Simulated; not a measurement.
Input file for the unnamed code:

Unnamed-code input:
```yaml
crystal:
  lattice:
    - [3.830644742, 0.0, 0.0]
    - [0.0, 3.830644742, 0.0]
    - [0.0, 0.0, 3.830644742]
  atoms:
    - { symbol: Na, position: [0.0, 0.0, 0.0] }
    - { symbol: Mg, position: [0.5, 0.5, 0.5] }
    - { symbol: F, position: [0.5, 0.5, 0.0] }
    - { symbol: F, position: [0.0, 0.5, 0.5] }
    - { symbol: F, position: [0.5, 0.0, 0.5] }
kpoints:
  mp_grid: { grid: [7, 7, 7] }
  band_path:
    path:
      - [[0.0, 0.0, 0.0], [0.0, 0.5, 0.0], [0.5, 0.5, 0.0], [0.0, 0.0, 0.0], [0.5, 0.5, 0.5], [0.0, 0.5, 0.0]]  # Γ-X-M-Γ-R-X
      - [[0.5, 0.5, 0.5], [0.5, 0.5, 0.0]]  # R-M
      - [VBM, CBM]
    npoints: 18
basis: { xc_grid: 2 }
hamiltonian:
  xc: lda
  pseudopotentials: { kind: paw }
scf:
  n_extra_bands: 10
  convergence: { dr2_threshold: 0.0000000001 }
  occupations: { method: fixed }
checkpoint: { write: static.run }
output:
  forces: true
  stress: true
  eigenvalues: true
  cutoff_correction: 700 eV
  dos:
    e_range: [-15.0, 12.0]
    de: 0.05
    nscf_kmesh: { grid: [11, 11, 11] }
    projected: { site_lists: { cell: [F, Mg, Na] } }
```

Output (shortened):

```
Pseudopotentials: kind: paw
Pseudopotential: Na, paw, valence charge 9
Pseudopotential: Mg, paw, valence charge 10
Pseudopotential: F, paw, valence charge 7
Functional definition: SPW92
Crystal: 5 atoms, lattice volume = 56.210 Å³
Basis set: ecut = 420 eV, 1045 PW (Γ), exchange–correlation on 54×54×54 points (8 copies of the dense FFT grid, shifted against one another)
Bands: 30, of which v1, the nominal top of the filled ones, is band 20 counted from 1 (19 counted from 0)
Symmetry: 48 space group operations
Space group: Pm-3m (ITA 221), of the structure as read, at distance tolerance 3.8e-5 Å
k-points: 20 of 343
PAW frozen core: Na, regenerated for the run's functional, and the local potential with it
PAW frozen core: Mg, regenerated for the run's functional, and the local potential with it
PAW frozen core: F, regenerated for the run's functional, and the local potential with it
Initial wavefunctions: pseudopotential atomic-orbital guess
Eigensolver: davidson
Functional: x = slater, c = lda
SCF iter   1: F=—  HF=-5757.357667 eV  |F-HF|=—  |Δ(HF+E_count)|=         —  Δρ=2.07e-2  dr2=1.65e-1  ethr=1.77e-3  ⟨swp⟩=4.9  Hψ=2286  notcnv=0  defer=157
all-band conjugate gradients solve this SCF's bands
preconditioner: auto → Resta (q_TF=auto, 2.578 Å⁻¹)
SCF iter   2: F=—  HF=-5757.301417 eV  |F-HF|=—  |Δ(HF+E_count)|=   5.62e-2  Δρ=5.46e-3  dr2=4.51e-3  ethr=4.13e-4  ⟨swp⟩=2.1  Hψ=971  notcnv=0  defer=156
SCF iter   3: F=—  HF=-5757.299241 eV  |F-HF|=—  |Δ(HF+E_count)|=   2.18e-3  Δρ=1.94e-3  dr2=1.12e-3  ethr=1.13e-5  ⟨swp⟩=2.0  Hψ=923  notcnv=0  defer=159
SCF iter   4: F=—  HF=-5757.298924 eV  |F-HF|=—  |Δ(HF+E_count)|=   3.16e-4  Δρ=8.23e-4  dr2=1.94e-4  ethr=2.81e-6  ⟨swp⟩=1.0  Hψ=515  notcnv=0  defer=128
SCF iter   5: F=—  HF=-5757.298849 eV  |F-HF|=—  |Δ(HF+E_count)|=   7.51e-5  Δρ=1.52e-4  dr2=8.02e-6  ethr=4.84e-7  ⟨swp⟩=2.6  Hψ=799  notcnv=0  defer=86
SCF iter   6: F=—  HF=-5757.298843 eV  |F-HF|=—  |Δ(HF+E_count)|=   6.41e-6  Δρ=2.19e-5  dr2=2.71e-7  ethr=2.00e-8  ⟨swp⟩=2.2  Hψ=733  notcnv=0  defer=86
SCF iter   7: F=—  HF=-5757.298846 eV  |F-HF|=—  |Δ(HF+E_count)|=   2.79e-6  Δρ=2.19e-6  dr2=3.44e-9  ethr=6.77e-10  ⟨swp⟩=2.4  Hψ=857  notcnv=0  defer=85
SCF iter   8: F=-5757.298846 eV  HF=-5757.298846 eV  |F-HF|=1.73e-11  |Δ(HF+E_count)|=   1.13e-9  Δρ=2.80e-7  dr2=3.12e-11  ethr=1.00e-12  ⟨swp⟩=8.9  Hψ=3693  notcnv=0
SCF 1 converged in 8 iterations: F = -5757.298846 eV  dr2 = 3.12e-11
NSCF: frozen V_eff on 20 k-points
NSCF: frozen V_eff on 20 k-points
NSCF: frozen V_eff on 20 k-points
NSCF: frozen V_eff on 17 k-points
NSCF: frozen V_eff on 6 k-points
NSCF: frozen V_eff on 6 k-points
NSCF: frozen V_eff on 6 k-points
NSCF: frozen V_eff on 3 k-points
NSCF: frozen V_eff on 3 k-points
NSCF: frozen V_eff on 129 k-points
NSCF: frozen V_eff on 56 k-points
SCF converged after 8 iterations
Free energy (F): -5757.298846 eV
Harris-Foulkes:  -5757.298846 eV  (|F-HF|=1.73e-11)
Internal energy: -5757.298846 eV  (E = F + TS)
E sigma→0 (E₀):  -5757.298846 eV
Estimated correction to a cutoff of 700 eV: -0.023377 eV
Fermi energy:    1.886021 eV
--- Per-component energies (eV) ---
  E_band       = -642.107662
  E_kinetic    = 819.121128
  E_local      = -4367.159558  (includes V_loc(G=0)·N_el)
  E_nonlocal   = 439.720678
  E_hartree    = 1564.522830
  E_xc         = -303.760651
  E_vxc        = -393.722001  (∫ρ·V_xc dr)
  E_paw        = -1078.435599  (= ΣΔE_a)
  E_vpaw       = -269.119666  (= ΣTr[D̂ρ^β])
  E_aug_tail   = 0.006177  (compensation charges beyond the density's cutoff)
  E_ewald      = -2831.944975
  E_core_change = 0.631125  (= ΣΔE_core)
  E_smearing   =  0.000000  (= −TS)
  E_closure    =  0.000000  (closes the sum)
  Σ components = -5757.298846   (vs F -5757.298846, Δ=0.00e0)
  [band-id]    e_kinetic+e_local+e_nonlocal+2·e_hartree+e_vxc+e_vpaw+e_augmentation_tail = -642.107582   (vs E_band -642.107662, Δ=7.99e-5)
--- Forces (eV/Å), atoms counted from 1 ---
  atom   1  Na     0.00000000     0.00000000     0.00000000
  atom   2  Mg     0.00000000     0.00000000     0.00000000
  atom   3  F      0.00000000     0.00000000     0.00000000
  atom   4  F      0.00000000     0.00000000     0.00000000
  atom   5  F      0.00000000     0.00000000     0.00000000
  max |Σ_I F_I| component: 0.0 eV/Å
--- Stress (GPa, compression-positive) ---
       -0.023790       0.000000       0.000000
        0.000000      -0.023790       0.000000
        0.000000       0.000000      -0.023790
  P = ⅓ Tr σ = -0.0238 GPa (-0.238 kbar)
  The stress holds the Pulay correction. Without it, at fixed plane waves, as pw.x and ABINIT print it: P = -0.8860 GPa
  The stress includes an estimate of the error left by incomplete SCF convergence (largest component -0.0001 GPa).
--- Band table (eV; the first three rows and the last of 20) ---
  k-point 0: bands = ["-67.4163", "-45.4681", "-34.8723", "-34.8723", "-34.8723", "-18.2858", "-17.9653", "-17.9653", "-17.9653", "-17.3048", "-17.3048", "-1.0175", "-1.0175", "-1.0175", "1.1823", "1.1823", "1.1823", "1.4462", "1.4462", "1.4462", "7.9886", "15.4100", "15.4100", "15.9697", "17.8263", "17.8263", "17.8263", "18.1682", "18.1682", "18.1682"]
  k-point 1: bands = ["-67.4163", "-45.4680", "-34.8750", "-34.8722", "-34.8722", "-18.2787", "-17.9649", "-17.9649", "-17.9357", "-17.3253", "-17.3027", "-0.9845", "-0.9600", "-0.9600", "1.1268", "1.1268", "1.1323", "1.2042", "1.4088", "1.4088", "8.3551", "14.7570", "15.6730", "16.1336", "17.5312", "17.5312", "18.3528", "18.4833", "18.4833", "18.6776"]
  k-point 2: bands = ["-67.4162", "-45.4678", "-34.8809", "-34.8721", "-34.8721", "-18.2738", "-17.9639", "-17.9639", "-17.8376", "-17.3912", "-17.2974", "-0.8554", "-0.8089", "-0.8089", "0.6466", "0.9473", "0.9473", "1.0272", "1.3651", "1.3651", "9.3003", "13.4598", "16.3225", "16.7486", "17.2163", "17.2163", "18.8372", "18.8372", "18.8822", "20.3847"]
  k-point 19: bands = ["-67.4159", "-45.4667", "-34.8848", "-34.8848", "-34.8848", "-17.9984", "-17.9829", "-17.9829", "-17.5232", "-17.4890", "-17.4890", "-2.3543", "-0.6418", "-0.5972", "-0.5972", "0.6159", "0.6159", "1.8539", "1.8539", "1.8860", "12.3472", "14.2851", "14.8565", "14.8565", "15.8539", "15.8539", "16.2663", "18.6578", "24.7612", "24.9086"]
  band table: 30 of 30 bands, residual norms ≤ 1.0e-3 eV
```

Cost: roughly 8 core-seconds on shared cores.

The workflow started from a Materials Project entry (that database holds measured and hypothetical structures alike); the Crystallography Open Database copy checked does not list it. COD files the formula under space group No. 62, so this cell is another polymorph or a model. Its standing as an ambient phase is unchecked. The LDA relaxation kept the symmetry of its start. At this level the phase is dynamically unstable (imaginary phonons).

Potentials: the later of the program's two PAW sets.

The unnamed code is a plane-wave DFT program.
